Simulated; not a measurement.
# AcS (zincblende structure)

Computed with an electronic-structure code (plane waves, PAW, 600 eV cutoff): r²SCAN, scalar-relativistic, no spin polarisation, 10×10×10 k-mesh, Gaussian smearing of 0.05 eV; PAW files: the program's generated set soft_2.

```
Ac S
1.0
     0.00000    3.38690    3.38690
     3.38690    0.00000    3.38690
     3.38690    3.38690    0.00000
Ac S
1 1
Direct
  0.00000 0.00000 0.00000
  0.25000 0.25000 0.25000
```

This is a trial structure made by placing the elements on a prototype's sites, so it needn't be the stable form.

The cell is relaxed to zero pressure at this level.

The cell has space group F-43m (read at 0.01 Å). In it the stress is 0.00, 0.00, 0.00, 0.00, 0.00, 0.00 GPa and the largest force component 0.000 eV/Å. Each change below starts from this cell, without further relaxation. Stress is in GPa, positive in compression, in the order xx, yy, zz, yz, xz, xy; energies are counted from the cell above and are free energies with the smearing's entropy, which match forces and stress in a metal.

**Question.** One atom was moved along a Cartesian axis, and these forces appeared. Which atom, and about how far?
| atom | Fx (eV/Å) | Fy | Fz |
| --- | --- | --- | --- |
| Ac1 | -0.207 | 0.000 | 0.000 |
| S2 | 0.207 | 0.000 | 0.000 |

**Answer.** Atom 1 (Ac) is moved by 0.05 Å along x; the energy changes by 5.3 meV per cell. Moving the other atom the opposite way is the same thing.

**Question.** What stress follows from an engineering strain of 2 % in xy, atoms carried along?

**Answer.** 0.03, 0.03, 0.03, 0.00, 0.00, -0.69 GPa; the energy changes by 3.3 meV per cell.
```tsv
atom	Fx (eV/Å)	Fy	Fz
Ac1	0.000	0.000	0.142
S2	0.000	0.000	-0.142
```
The change of the stress over the strain gives a clamped-atom stiffness of about 35 GPa for this component.
In a harmonic crystal the energy would rise by V(½Cε² − σ₀ε), with σ₀ the stress of the unstrained cell, = 3.3 meV, which matches.

**Question.** All atoms and the cell are disturbed at random:
```
CELL_PARAMETERS angstrom
-0.01737 3.43739 3.42663
3.38211 0.01641 3.39284
3.40174 3.42323 -0.00322
ATOMIC_POSITIONS crystal
Ac 0.04314 0.00805 0.01047
S 0.20686 0.24195 0.23953
```
Give the energy change, the stress and the forces.

**Answer.** 785.7 meV per cell; stress 5.71, 3.67, 3.81, 5.61, 7.94, 7.50 GPa.
```tsv
atom	Fx (eV/Å)	Fy	Fz
Ac1	-2.436	-2.445	-2.351
S2	2.436	2.445	2.351
```

For elements this heavy, spin–orbit coupling would shift levels and gaps; it isn't included here. The cell is a metal with an odd number of electrons, and spin polarisation wasn't tried.

Time and hardware: 4 timed runs behind this (r2SCAN single point; inputs of 2 atoms) needed 29 to 92 s of wall time each, on 2 threads (processor not recorded). The program was a development build.
